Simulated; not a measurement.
# Data sheet: MgO (DFT)

MgO:
```cif
data_MgO
_chemical_formula_sum 'Mg1 O1'
_space_group_name_H-M_alt 'P 1'
_space_group_IT_number 1
_cell_length_a 2.62511
_cell_length_b 2.62511
_cell_length_c 2.62511
_cell_angle_alpha 90.000
_cell_angle_beta 90.000
_cell_angle_gamma 90.000
loop_
_space_group_symop_operation_xyz
  'x, y, z'
loop_
_atom_site_label
_atom_site_type_symbol
_atom_site_fract_x
_atom_site_fract_y
_atom_site_fract_z
_atom_site_occupancy
Mg1 Mg 0.00000 0.00000 0.00000 1
O1 O 0.50000 0.50000 0.50000 1
```

Space group Pm-3m (No. 221), CsCl type; conventional cell a = 2.6251 Å, b = 2.6251 Å, c = 2.6251 Å, α = 90.00°, β = 90.00°, γ = 90.00°.

Method: the unnamed program at the r²SCAN level (PAW). The cell and atoms are relaxed at this level. Other levels are named where they apply.

**Cell and energy**

* **Volume per atom**: 9.05 Å³
* **Density**: 3.70 g/cm³
* **Formation energy from the elements (no fitted shifts)**: -2.13 eV/atom

**Electronic structure**

* **Band gap**: 3.49 eV (indirect)
* **Valence-band maximum**: at M
* **Conduction-band minimum**: at Γ
* **Smallest direct gap on the standard path**: 4.54 eV
* **Electron effective mass**: 0.31 mₑ (isotropic)
* **Weight of the conduction-edge state by species (Voronoi cells)**: Mg 58 %, O 42 %
* **Hole effective mass**: 0.47, 3.5, 3.5 mₑ (principal values)
* **Weight of the valence-edge state by species (Voronoi cells)**: O 97 %, Mg 3 %
* **HSE06 gap on the r²SCAN cell**: 4.17 eV

**Mechanics**

- Bulk modulus (Birch–Murnaghan fit): 158 GPa
- Pressure derivative B′: 4.1
- Elastic constants (relaxed ions, GPa): C11 = 622, C12 = -74.0, C44 = -61.2
- Mechanical stability: unstable (C has a negative eigenvalue)

**Charges**

- Bader charges = Mg +1.73, O -1.73 e

This is a known high-pressure phase of the composition, computed here at zero pressure and temperature. The cell was relaxed with r²SCAN under the symmetry of its start. The references are the lowest solids computed at this level, not always the standard phases (solids in place of the gases).

Potentials: the earlier of the program's two PAW sets. The files were generated under PBE; for other functionals the program regenerates the frozen cores, and for LDA and PBEsol the local potential too.
